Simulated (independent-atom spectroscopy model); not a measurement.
Calculated for a thin film: kinematic factor at the mean atomic weight, Rutherford cross section in the laboratory frame with L'Ecuyer screening, area = atoms × cross section. Energy loss, isotope splitting and nuclear resonances are left out, resolution is ideal, and atoms about as light as the ion give no peak. Conditions: 1.5 MeV ⁴He ions, scattering angle 150°.

Problem. Which composition gives this spectrum?

```csv
energy (keV),relative intensity
675,4.5
1377,100.0
```

In this model the signal per atom, relative to the largest, is 0.0151 for the peak at 675, 1.00 for the peak at 1377.

A. Lu₃F₂
B. LuF
C. LuF₃
D. Lu₂F₃

Solution. C. Assignments: 675 F, 1377 Lu. Intensity over signal per atom gives F 4.5/0.0151 ≈ 300, Lu 100.0/1.00 ≈ 100, in the ratio 3 : 1.
